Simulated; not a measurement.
Hf₃N₄ (I-43d), relaxed with r²SCAN (plane waves, PAW): a = 6.7080 Å, b = 6.7080 Å, c = 6.7080 Å, α = 90.00°, β = 90.00°, γ = 90.00°.

| Quantity | Value |
|---|---|
| gap (eV) | 1.36 |
| ΔH_f (eV/atom) | -1.78 |
| B₀ by P(V) fit (GPa) | 206 |

**Question.** The same phase is relaxed and computed with PBEsol in the same code. What are the cell and these values now?

**Answer.** a = b = c = 6.651 Å, α = β = γ = 90.00°.

- gap (eV) = 1.02
- ΔH_f (eV/atom) = -1.71
- B₀ by P(V) fit (GPa) = 240

All cells were relaxed under the symmetry of their starts (and spin orders); stability against distortions was not tested throughout. Rows with no word on spin ran without spin polarisation. Scalar-relativistic: spin–orbit coupling is off unless named, which matters more the heavier the elements.

Potentials: the later of the program's two PAW sets.

The program is a plane-wave DFT code.

Formation energies count from the lowest solids of the elements computed at the same level, not from gases.
